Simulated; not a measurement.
Input:

Input:
```yaml
crystal:
  lattice:
    - [2.6709726064, 1.5420867533, 4.7364760153]
    - [-2.6709726064, 1.5420867533, 4.7364760153]
    - [0.0, -3.0841735066, 4.7364760153]
  atoms:
    - { symbol: Zn, position: [0.7062558863, 0.7062558863, 0.7062558863] }
    - { symbol: Zn, position: [0.2062558863, 0.2062558863, 0.2062558863] }
    - { symbol: Sn, position: [0.9878028959, 0.9878028959, 0.9878028959] }
    - { symbol: Sn, position: [0.4878028959, 0.4878028959, 0.4878028959] }
    - { symbol: O, position: [0.5963752828, 0.8829988735, 0.2762770616] }
    - { symbol: O, position: [0.8829988735, 0.2762770616, 0.5963752828] }
    - { symbol: O, position: [0.2762770616, 0.5963752828, 0.8829988735] }
    - { symbol: O, position: [0.7762770616, 0.3829988735, 0.0963752828] }
    - { symbol: O, position: [0.3829988735, 0.0963752828, 0.7762770616] }
    - { symbol: O, position: [0.0963752828, 0.7762770616, 0.3829988735] }
kpoints:
  mp_grid: { grid: [6, 6, 6] }
basis: { xc_grid: 2 }
hamiltonian:
  xc: pbe
  pseudopotentials: { kind: paw }
scf:
  occupations: { method: gaussian, width: 0.01 }
relax:
  f_tol: 0.01
  max_steps: 60
  cell: { stress_tol: 0.03 }
output: { eigenvalues: true }
```

Output (shortened):

```
Pseudopotential: Zn, paw, valence charge 12
Pseudopotential: Sn, paw, valence charge 14
Pseudopotential: O, paw, valence charge 6
Functional definition: PBE
Crystal: 10 atoms, lattice volume = 117.054 Å³
Basis set: ecut = 420 eV, 2283 PW (Γ), exchange–correlation on 80×80×80 points (8 copies of the dense FFT grid, shifted against one another)
Bands: 54, of which v1, the nominal top of the filled ones, is band 44 counted from 1 (43 counted from 0)
Symmetry: 6 space group operations
Space group: R3c (ITA 161), of the structure as read, at distance tolerance 4.9e-5 Å
k-points: 32 of 216 (time reversal used)
SCF iter   1: F=—  HF=-22091.229712 eV  |F-HF|=—  |Δ(HF+E_count)|=         —  Δρ=1.53e-3  dr2=1.59e-3  ethr=1.77e-3  ⟨swp⟩=6.3  Hψ=7153  notcnv=0  defer=2
preconditioner: auto → Resta (q_TF=auto, 2.602 Å⁻¹)
SCF iter   2: F=—  HF=-22091.232312 eV  |F-HF|=—  |Δ(HF+E_count)|=   2.60e-3  Δρ=7.11e-4  dr2=3.73e-4  ethr=1.80e-6  ⟨swp⟩=2.4  Hψ=3631  notcnv=0  defer=129
SCF iter   3: F=—  HF=-22091.232624 eV  |F-HF|=—  |Δ(HF+E_count)|=   3.12e-4  Δρ=2.52e-4  dr2=7.53e-5  ethr=4.24e-7  ⟨swp⟩=2.0  Hψ=2613  notcnv=0  defer=129
SCF iter   4: F=—  HF=-22091.232644 eV  |F-HF|=—  |Δ(HF+E_count)|=   1.97e-5  Δρ=1.15e-4  dr2=6.81e-6  ethr=8.56e-8  ⟨swp⟩=2.0  Hψ=2484  notcnv=0  defer=129
SCF iter   5: F=—  HF=-22091.232642 eV  |F-HF|=—  |Δ(HF+E_count)|=   2.22e-6  Δρ=3.51e-5  dr2=1.01e-6  ethr=7.73e-9  ⟨swp⟩=2.0  Hψ=2471  notcnv=0  defer=129
SCF iter   6: F=—  HF=-22091.232642 eV  |F-HF|=—  |Δ(HF+E_count)|=   5.28e-7  Δρ=1.16e-5  dr2=1.18e-7  ethr=1.15e-9  ⟨swp⟩=2.0  Hψ=2451  notcnv=0  defer=129
SCF iter   7: F=-22091.232642 eV  HF=-22091.232642 eV  |F-HF|=3.82e-10  |Δ(HF+E_count)|=   7.87e-8  Δρ=3.12e-6  dr2=9.29e-9  ethr=1.14e-10  ⟨swp⟩=10.2  Hψ=7615  notcnv=0
SCF 1 converged in 7 iterations: F = -22091.232642 eV  dr2 = 9.29e-9
relax step   1: F+E_penalty+E_count = -22091.23264228 eV  Δ(F+E_penalty+E_count) = +0.000e0 eV  max|allowed force component| = 4.895e-4 eV/Å  Δτ_max = 0.0000 Å  P = -0.003 GPa  Ω = 117.054 Å³  (7 SCF iters, dr2 threshold 1.00e-7 eV, accepted)
Crystal: 10 atoms, lattice volume = 117.054 Å³
iter 1 solved again at ethr=5.33e-8 eV; its pass at ethr=3.10e-3 eV (dr2=4.69e-5 eV) is discarded
SCF iter   1: F=—  HF=-22091.232645 eV  |F-HF|=—  |Δ(HF+E_count)|=         —  Δρ=2.92e-6  dr2=8.93e-9  ethr=5.33e-8  ⟨swp⟩=3.9  Hψ=12441  notcnv=0
preconditioner: auto → Resta (q_TF=auto, 2.602 Å⁻¹)
SCF iter   2: F=—  HF=-22091.232642 eV  |F-HF|=—  |Δ(HF+E_count)|=   2.44e-6  Δρ=1.41e-6  dr2=1.93e-9  ethr=1.01e-11  ⟨swp⟩=3.1  Hψ=4174  notcnv=0
SCF iter   3: F=—  HF=-22091.232642 eV  |F-HF|=—  |Δ(HF+E_count)|=   2.13e-9  Δρ=5.83e-7  dr2=4.42e-10  ethr=2.20e-12  ⟨swp⟩=2.2  Hψ=2633  notcnv=0
SCF iter   4: F=-22091.232642 eV  HF=-22091.232642 eV  |F-HF|=1.82e-11  |Δ(HF+E_count)|=  5.53e-10  Δρ=1.57e-7  dr2=3.27e-11  ethr=1.00e-12  ⟨swp⟩=3.9  Hψ=7344  notcnv=0
SCF 2 converged in 4 iterations: F = -22091.232642 eV  dr2 = 3.27e-11
relax step   2: F+E_penalty+E_count = -22091.23264228 eV  Δ(F+E_penalty+E_count) = -4.111e-9 eV  max|allowed force component| = 5.315e-4 eV/Å  Δτ_max = 0.0000 Å  P = -0.003 GPa  Ω = 117.054 Å³  stress off target by 5.59e-3 GPa  SCF on the basis re-selected at …
basis re-selected at this cell: Δ(F+E_penalty+E_count) = -4.111e-9 eV, ΔP = +0.000 GPa vs the last step
the relaxation is at rest under the 6 symmetry operations that the run kept from its start: a minimum is not shown …
SCF converged after 4 iterations
Stability not checked: this state was not tested for a lower state beside it, because too few of the mixer's solves of this state at the end of the SCF gave a …
Free energy (F): -22091.232642 eV
Harris-Foulkes:  -22091.232642 eV  (|F-HF|=1.82e-11)
Internal energy: -22091.232642 eV  (E = F + TS)
E sigma→0 (E₀):  -22091.232642 eV
Fermi energy:    9.180320 eV
--- Per-component energies (eV) ---
  E_band       = -18.102234
  E_kinetic    = 1688.523147
  E_local      = -6553.720987  (includes V_loc(G=0)·N_el)
  E_nonlocal   = 1471.177462
  E_hartree    = 2999.840444
  E_xc         = -1472.987047
  E_vxc        = -851.280845  (∫ρ·V_xc dr)
  E_paw        = -12910.651875  (= ΣΔE_a)
  E_vpaw       = -1772.495346  (= ΣTr[D̂ρ^β])
  E_aug_tail   = 0.013806  (compensation charges beyond the density's cutoff)
  E_ewald      = -7313.427592
  E_smearing   =  0.000000  (= −TS)
  E_closure    = 0.000000  (closes the sum)
  Σ components = -22091.232642   (vs F -22091.232642, Δ=0.00e0)
  [band-id]    e_kinetic+e_local+e_nonlocal+2·e_hartree+e_vxc+e_vpaw+e_augmentation_tail = -18.101875   (vs E_band -18.102234, Δ=3.59e-4)
--- Forces (eV/Å), atoms counted from 1 ---
  atom   1  Zn     0.00000000     0.00000000     0.00025579
  atom   2  Zn     0.00000000     0.00000000     0.00025579
  atom   3  Sn     0.00000000     0.00000000    -0.00053142
  atom   4  Sn     0.00000000     0.00000000    -0.00053142
  atom   5  O     -0.00025941     0.00008475     0.00009194
  atom   6  O      0.00020310     0.00018228     0.00009194
  atom   7  O      0.00005631    -0.00026703     0.00009194
  atom   8  O     -0.00020310     0.00018228     0.00009194
  atom   9  O      0.00025941     0.00008475     0.00009194
  atom  10  O     -0.00005631    -0.00026703     0.00009194
  max |Σ_I F_I| component: 3.58e-7 eV/Å
--- Stress (GPa, compression-positive) ---
       -0.001833       0.000000       0.000000
        0.000000      -0.001833       0.000000
        0.000000       0.000000      -0.005587
  P = ⅓ Tr σ = -0.0031 GPa (-0.031 kbar)
--- Band table (eV; the first three rows and the last of 32) ---
  k-point 0: bands = ["-11.9766", "-11.9766", "-11.4167", "-11.4167", "-11.3244", "-11.2966", "-11.2966", "-11.2531", "-11.2329", "-11.2329", "-9.6958", "-8.0748", "-8.0535", "-8.0535", "-6.8140", "-6.8140", "0.5728", "3.1917", "3.1917", "3.8678", "3.8678", …
  k-point 1: bands = ["-11.9475", "-11.9468", "-11.4698", "-11.4644", "-11.3119", "-11.2928", "-11.2904", "-11.2559", "-11.2386", "-11.2376", "-9.5952", "-8.1730", "-7.9826", "-7.9788", "-6.9224", "-6.8941", "0.7173", "2.8775", "3.2860", "3.8332", "3.8471", …
  k-point 2: bands = ["-11.8626", "-11.8617", "-11.5910", "-11.5850", "-11.2948", "-11.2821", "-11.2787", "-11.2641", "-11.2510", "-11.2482", "-9.3107", "-8.4831", "-7.7881", "-7.7416", "-7.1887", "-7.1144", "1.1168", "2.2751", "3.5493", "3.7245", "3.7472", …
  k-point 31: bands = ["-11.7270", "-11.7270", "-11.7270", "-11.7270", "-11.2931", "-11.2931", "-11.2635", "-11.2635", "-11.2635", "-11.2635", "-8.9691", "-8.9691", "-7.4343", "-7.4343", "-7.4343", "-7.4343", "2.1228", "2.1228", "3.8373", "3.8373", "3.8373", …
--- Relaxed structure (1 steps of the walk, 1 accepted, 1 SCFs on fresh bases) ---
  F+E_penalty+E_count = -22091.23264228 eV   max|allowed force component| = 5.315e-4 eV/Å   (the final SCF, on the basis selected at the relaxed cell)
  cell:  # Å, volume = 117.0536 Å³
    - [2.6709726063972665, 1.5420867533015779, 4.7364760153]
    - [-2.6709726063972665, 1.5420867533015779, 4.7364760153]
    - [0.0, -3.084173506603156, 4.7364760153]
  atoms:
    - { symbol: Zn, position: [0.7062558863, 0.7062558863, 0.7062558862999999] }
    - { symbol: Zn, position: [0.2062558863, 0.2062558863, 0.20625588629999997] }
    - { symbol: Sn, position: [0.9878028959000001, 0.9878028959000001, 0.9878028959] }
    - { symbol: Sn, position: [0.48780289590000003, 0.48780289590000003, 0.4878028959] }
    - { symbol: O, position: [0.5963752828, 0.8829988735, 0.2762770616] }
    - { symbol: O, position: [0.8829988735, 0.2762770616, 0.5963752828] }
    - { symbol: O, position: [0.2762770616, 0.5963752828, 0.8829988734999998] }
    - { symbol: O, position: [0.7762770615999999, 0.38299887350000006, 0.0963752827999999] }
    - { symbol: O, position: [0.38299887349999995, 0.0963752827999999, 0.7762770615999999] }
    - { symbol: O, position: [0.09637528280000002, 0.7762770615999999, 0.3829988734999999] }
```

Cost: about 30 core-seconds (a rough figure) on shared cores.

The PBE relaxation kept the symmetry of its start. Scalar-relativistic: spin–orbit coupling is off unless named, which matters more the heavier the elements.

Potentials: the later of the program's two PAW sets.

The program is a plane-wave DFT code.
